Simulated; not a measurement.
**A Cu vacancy and a Se vacancy, 4.60 Å apart on the ideal sites in chalcopyrite CuGaSe2, 62 atoms, charge 0**

All numbers below come from DFT, PBEsol, PAW, plane waves.

Command:

```sh
dft run in.yaml --threads 4 --pin off --max-ram 42750MiB --runs-dir r --events-out ev --progress --plain --backend cuda --devices 0, --max-vram 37GiB
```

The input less its lattice and atoms (starting moments on atoms near the defect: 1 μB in all):

```yaml
crystal:
  symmetry: { detect: false }
kpoints:
  mp_grid: { grid: [1, 1, 1], shift: [0.25, 0.25, 0.25] }
hamiltonian:
  xc: pbesol
magnetization:
  spin_polarized: true
scf:
  occupations: { method: fermi_dirac, width: 0.01 }
relax:
  f_tol: 0.03
  max_steps: 80
  escape_saddle: false
  adjacent_minimum: "off"
output:
  forces: true
  eigenvalues: true
  populations: true
```

Start:

```xyz
62
Lattice="11.1397 -0.0001 0.0000 -0.0001 11.1397 0.0000 0.0000 0.0000 11.0709" Properties=species:S:1:pos:R:3 pbc="T T T"
Cu    0.0043    0.0186   11.0692
Cu    0.0155    5.5818    0.0383
Cu    5.5597    0.0121    0.0107
Cu    5.5771    5.5986    0.0279
Cu    0.0030    2.7791    2.7949
Cu    0.0028    8.3564    2.7840
Cu    5.5468    8.3574    2.7943
Cu    2.8173   11.1216    8.3204
Cu    2.7598    5.5737    8.2896
Cu    8.3497    0.0011    8.3278
Cu    8.3540    5.5865    8.3289
Cu    2.7964    2.7789    5.5358
Cu    2.8196    8.3390    5.5546
Cu    8.3557    2.7788    5.5591
Cu    8.3647    8.3844    5.5482
Ga    0.0482    0.0172    5.5128
Ga    0.0193    5.5402    5.5348
Ga    5.5708    0.0043    5.5443
Ga    5.5690    5.5761    5.5410
Ga    2.7690   11.1113    2.7608
Ga    2.7678    5.5490    2.7370
Ga    8.3524    0.0032    2.7656
Ga    8.3443    5.5755    2.7535
Ga    2.8008    2.7702    0.0020
Ga    2.7833    8.4008   11.0681
Ga    8.3409    2.7471   11.0575
Ga    8.3537    8.3709    0.0359
Ga   11.1089    2.8008    8.2801
Ga   11.1334    8.3495    8.3180
Ga    5.5643    2.7912    8.3133
Ga    5.5175    8.3344    8.2920
Se    1.3300    1.3513    1.3645
Se    1.3778    6.9752    1.3831
Se    6.9282    1.3792    1.3753
Se    1.4427    1.3879    6.9155
Se    1.4659    6.9605    6.8981
Se    7.0026    1.3868    6.9136
Se    7.0253    6.9476    6.8927
Se    4.2067    4.1825    1.4001
Se    4.2383    9.7633    1.3916
Se    9.7555    4.1898    1.3981
Se    9.7800    9.7355    1.3836
Se    4.1746    1.4273    4.1344
Se    4.1749    7.0292    4.1526
Se    9.7485    1.4584    4.1448
Se    9.7311    6.9825    4.2013
Se    1.3928    4.1376    4.1697
Se    1.3592    9.7009    4.1695
Se    6.9837    4.1366    4.1577
Se    6.9512    9.7282    4.1546
Se    4.1938    1.3702    9.6921
Se    4.1590    6.9319    9.6802
Se    9.7162    1.3327    9.6613
Se    9.7258    6.9313    9.7272
Se    4.1352    4.1885    6.9322
Se    4.1225    9.7597    6.9016
Se    9.6808    4.1956    6.8737
Se    9.6936    9.6986    6.9177
Se    1.3663    4.2213    9.6658
Se    1.3617    9.7813    9.7028
Se    7.0127    4.2191    9.6529
Se    6.9757    9.7858    9.6760
```

Steps:

| step | energy less the first (eV) | largest force component (eV/Å) |
| --- | --- | --- |
| start | 0.000 | 0.607 |
| 1 | -0.593 | 0.310 |
| 2 | -0.822 | 0.323 |
| 3 | -1.008 | 0.378 |
| 4 | -1.131 | 0.236 |
| 5 | -1.185 | 0.187 |
| 6 | -1.207 | 0.079 |
| 7 | -1.209 | 0.037 |
| 8 | -1.210 | 0.006 |

A structure on the way, about -1.13 eV from the start:

```
Cu Ga Se
1.0
    11.13973   -0.00011   -0.00002
    -0.00011   11.13973   -0.00002
    -0.00002   -0.00002   11.07085
Cu Ga Se
15 16 31
Direct
  0.00025 0.99900 0.99943
  0.99763 0.50161 0.99764
  0.51222 0.00650 0.00038
  0.46828 0.46899 0.98021
  0.99981 0.25160 0.24875
  0.99626 0.75215 0.24809
  0.47772 0.77509 0.27230
  0.25145 0.00142 0.75070
  0.25460 0.50120 0.74985
  0.74878 0.99754 0.75165
  0.75545 0.50113 0.75116
  0.25623 0.24584 0.49619
  0.25057 0.75062 0.49885
  0.74247 0.25827 0.49368
  0.75464 0.74635 0.49925
  0.00012 0.00131 0.49936
  0.00052 0.50008 0.49928
  0.49816 0.00175 0.49845
  0.50812 0.49706 0.49715
  0.25275 0.00519 0.25478
  0.25144 0.49893 0.24613
  0.75335 0.00194 0.24309
  0.73779 0.51527 0.23269
  0.25247 0.25426 0.00314
  0.25089 0.75112 0.00259
  0.75162 0.24738 0.00393
  0.72566 0.71522 0.03830
  0.00243 0.25106 0.75018
  0.99824 0.74805 0.75328
  0.50028 0.25134 0.75091
  0.50734 0.75611 0.75253
  0.12023 0.12531 0.12473
  0.11977 0.62469 0.12422
  0.62062 0.13298 0.13263
  0.13114 0.12545 0.62411
  0.12911 0.62585 0.62540
  0.63066 0.12575 0.62540
  0.63140 0.62470 0.62579
  0.38281 0.36414 0.13788
  0.38054 0.88090 0.12140
  0.87933 0.37724 0.12475
  0.87493 0.87167 0.11953
  0.38417 0.13246 0.36950
  0.37546 0.62561 0.37541
  0.87344 0.13008 0.37539
  0.87497 0.62597 0.37103
  0.12617 0.36996 0.37452
  0.12481 0.87088 0.37331
  0.62063 0.37214 0.35992
  0.63026 0.87226 0.37618
  0.37569 0.12081 0.87623
  0.37728 0.62473 0.87500
  0.87560 0.12056 0.87384
  0.87108 0.62476 0.87938
  0.37247 0.37490 0.62245
  0.37184 0.87364 0.62524
  0.87008 0.37327 0.62335
  0.87142 0.87466 0.62511
  0.12704 0.38089 0.87517
  0.12637 0.87821 0.87468
  0.62775 0.37881 0.87601
  0.63376 0.87240 0.88618
```

End:

```
Cu Ga Se
1.0
    11.13973   -0.00011   -0.00002
    -0.00011   11.13973   -0.00002
    -0.00002   -0.00002   11.07085
Cu Ga Se
15 16 31
Direct
  0.99922 0.00008 0.99972
  0.00289 0.49691 0.99747
  0.51295 0.00322 0.99984
  0.46430 0.46846 0.97533
  0.99883 0.25075 0.25031
  0.00085 0.75451 0.24970
  0.47186 0.77726 0.27686
  0.25129 0.00053 0.75098
  0.25328 0.49830 0.74686
  0.74402 0.99349 0.75745
  0.75247 0.50099 0.75035
  0.25484 0.24668 0.49701
  0.25135 0.75131 0.50260
  0.74081 0.26063 0.48981
  0.75411 0.74838 0.50043
  0.99925 0.00213 0.50024
  0.99978 0.50025 0.49787
  0.49753 0.00378 0.49930
  0.51006 0.49842 0.49341
  0.25302 0.00672 0.25575
  0.25095 0.49759 0.24502
  0.75017 0.00214 0.24426
  0.74378 0.52752 0.22355
  0.25395 0.25095 0.00237
  0.24995 0.75145 0.00268
  0.75068 0.24800 0.00469
  0.74220 0.70980 0.04258
  0.99943 0.25015 0.74915
  0.99753 0.74847 0.75409
  0.50087 0.25033 0.74897
  0.50790 0.75519 0.75506
  0.11980 0.12476 0.12485
  0.11951 0.62440 0.12433
  0.61918 0.13262 0.13195
  0.13031 0.12559 0.62449
  0.12784 0.62525 0.62570
  0.63223 0.12545 0.62450
  0.63069 0.62544 0.62542
  0.38290 0.36397 0.13620
  0.37900 0.88169 0.12204
  0.87947 0.37733 0.12496
  0.87585 0.87223 0.12252
  0.38449 0.13478 0.36964
  0.37184 0.62541 0.37707
  0.87191 0.12997 0.37492
  0.87655 0.63020 0.37180
  0.12571 0.36989 0.37437
  0.12627 0.87301 0.37591
  0.62524 0.38197 0.35287
  0.62789 0.87259 0.37722
  0.37820 0.11872 0.87531
  0.37331 0.62459 0.87239
  0.87293 0.12018 0.87404
  0.87363 0.61908 0.87928
  0.37523 0.37487 0.61993
  0.37369 0.87453 0.62726
  0.86880 0.37366 0.62143
  0.87020 0.87502 0.62699
  0.12873 0.37659 0.87275
  0.12505 0.87881 0.87537
  0.62680 0.37830 0.87511
  0.63506 0.86378 0.89340
```

Self-consistency was reached.

Time: 25 s of wall time on one NVIDIA H100 with 4 processor threads, on a host shared with other runs; peak host memory 1.8 GiB.

How much energy did the relaxation gain, and which atom moved most?

1.21 eV in 8 steps, from a start with small random displacements; atom 27 (Ga) moved 0.64 Å, the median atom 0.05 Å (drift of the whole cell removed).

The moment started at 1 μB and ended at 0.8 μB; no other spin state is shown. The one k point has no symmetry partners, which can distort the end along one axis.
